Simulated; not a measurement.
Task: O (α-O2, space group No. 12) is relaxed in ferromagnetic order with PBEsol (plane waves, PAW). What lattice parameters of the conventional cell result?

Result: a = 6.471 Å, b = 3.800 Å, c = 5.061 Å, β = 125.0°.

Task: Give the free coordinates with the occupied sites.

Result: In one choice of origin and axes:

| atom | site | symmetry | x | y | z |
|---|---|---|---|---|---|
| O | 4i | m | 0.0156 | 0.0000 | 0.1298 |

Task: Is it a metal or does it have a gap at this level?

Result: A gap of 1.84 eV, indirect.

Space group C2/m (α-O2). Symmetry was held in the PBEsol relaxation. Magnetic state: ferromagnetic, which is not the ground state: at the same geometry, an antiferromagnetic order in a doubled cell came out slightly lower in energy, with a gap of 1.94 eV on a coarse mesh. Textbook magnetic order: antiferromagnetic. The substance is a gas or liquid at ambient conditions; this is its low-temperature solid. No Hubbard U is applied. A crystal of weakly bound molecules computed without a dispersion correction: the cell and the soft elastic constants depend strongly on that.

Potentials: the later of the program's two PAW sets.
